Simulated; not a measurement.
K2NaCuF6:
```yaml
crystal:
  lattice:
    - [0.00000, 4.09344, 4.09344]
    - [4.09344, 0.00000, 4.09344]
    - [4.09344, 4.09344, 0.00000]
  atoms:
    - { symbol: K, position: [0.25000, 0.25000, 0.25000] }
    - { symbol: K, position: [0.75000, 0.75000, 0.75000] }
    - { symbol: Na, position: [0.50000, 0.50000, 0.50000] }
    - { symbol: Cu, position: [0.00000, 0.00000, 0.00000] }
    - { symbol: F, position: [0.76948, 0.23052, 0.76948] }
    - { symbol: F, position: [0.23052, 0.76948, 0.23052] }
    - { symbol: F, position: [0.76948, 0.23052, 0.23052] }
    - { symbol: F, position: [0.23052, 0.76948, 0.76948] }
    - { symbol: F, position: [0.76948, 0.76948, 0.23052] }
    - { symbol: F, position: [0.23052, 0.23052, 0.76948] }
```

Relaxed with r²SCAN. The run started spin-polarised and ended ferromagnetic.

Map the electron localisation function on the plane through (0.250, 0.250, 0.250) spanned by u = [1, 0, 0] and v = [-1, 1, 1] in lattice vectors, from plane-wave PAW r²SCAN.

x is the fraction of u, y of v (the angle between them is 90°; rows are the nearest grid lines); atoms in the plane: K at (0.00, 0.00), K at (0.00, 0.50), Na at (0.50, 0.25), Cu at (0.50, 0.75), F at (0.50, 0.98), F at (0.50, 0.52).
```
y \ x   0.000  0.103  0.172  0.276  0.379  0.448  0.552  0.621  0.724  0.828  0.897   1.00
------  -----  -----  -----  -----  -----  -----  -----  -----  -----  -----  -----  -----
1.00    0.495  0.877  0.727  0.030  0.807  0.737  0.737  0.806  0.032  0.730  0.877  0.495
0.925   0.878  0.839  0.375  0.027  0.665  0.785  0.785  0.665  0.027  0.377  0.839  0.878
0.850   0.374  0.054  0.011  0.026  0.077  0.107  0.106  0.077  0.026  0.011  0.053  0.374
0.775   0.004  0.011  0.020  0.046  0.212  0.615  0.616  0.212  0.046  0.020  0.011  0.004
0.700   0.008  0.009  0.018  0.042  0.193  0.373  0.373  0.193  0.042  0.018  0.009  0.008
0.625   0.731  0.350  0.022  0.019  0.134  0.269  0.273  0.133  0.019  0.023  0.350  0.731
0.550   0.820  0.874  0.591  0.034  0.769  0.742  0.742  0.769  0.034  0.591  0.874  0.820
0.450   0.820  0.876  0.635  0.018  0.679  0.798  0.798  0.679  0.018  0.634  0.876  0.820
0.375   0.730  0.408  0.036  0.006  0.016  0.019  0.019  0.016  0.006  0.035  0.405  0.730
0.300   0.008  0.007  0.010  0.008  0.355  0.615  0.614  0.349  0.008  0.010  0.007  0.008
0.225   0.004  0.007  0.011  0.008  0.502  0.509  0.510  0.500  0.008  0.011  0.007  0.004
0.150   0.375  0.071  0.010  0.006  0.014  0.097  0.097  0.014  0.006  0.010  0.071  0.375
0.0750  0.878  0.843  0.456  0.014  0.484  0.681  0.681  0.484  0.013  0.460  0.843  0.878
0.000   0.495  0.877  0.727  0.030  0.807  0.737  0.737  0.806  0.032  0.730  0.877  0.495
```

The density is the valence pseudo-density with augmentation charge, so density and ELF within about 1 Å of a nucleus are not all-electron values.

Space group Fm-3m. The first step of the workflow began from a Materials Project structure, measured or hypothetical; the Crystallography Open Database copy checked does not list it. Its standing as an ambient phase is unchecked. The cell was relaxed with r²SCAN under the symmetry of its start; its stability against distortions is not shown here. Magnetic state: ferromagnetic, chosen from 3 collinear starts compared on coarse meshes (the two antiferromagnetic ones came out marginally lower, which was counted as a tie, and ties went to the first), not a proven ground state. Other orbital occupations within this spin state were not tried. No Hubbard U is applied.

Potentials: the later of the program's two PAW sets.
